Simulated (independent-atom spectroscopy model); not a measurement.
**Angle-resolved photoemission from 1.9 nm Ga₂O₃ on SiC**

Simulated: angle-resolved photoelectron peak ratio of a uniform film on a substrate, with effective attenuation lengths from TPP-2M inelastic mean free paths (nominal band gaps) corrected for elastic scattering by the single-scattering albedo, Dirac-Hartree-Slater cross sections, magic-angle geometry in the dipole approximation. Angles are from the surface normal. Film Ga₂O₃ (5.49 g/cm³) on SiC (3.21 g/cm³), photon energy 1253.6 eV, peaks O 1s (film) and C 1s (substrate).

Attenuation lengths: 1.24 nm for the film peak in the film, 1.58 nm for the substrate peak in the film and 1.93 nm in the substrate.

The ratio is R = R∞·[1 − exp(−d/(L_f cos θ))]/exp(−d/(L_s cos θ)), with L_f and L_s the first two lengths and R∞ = 2.018 the ratio of the bulk signals, which holds the third.

```tsv
emission angle (°)	film/substrate ratio
0	5.26
10	5.39
20	5.83
30	6.70
40	8.37
45	9.76
50	11.9
55	15.2
```
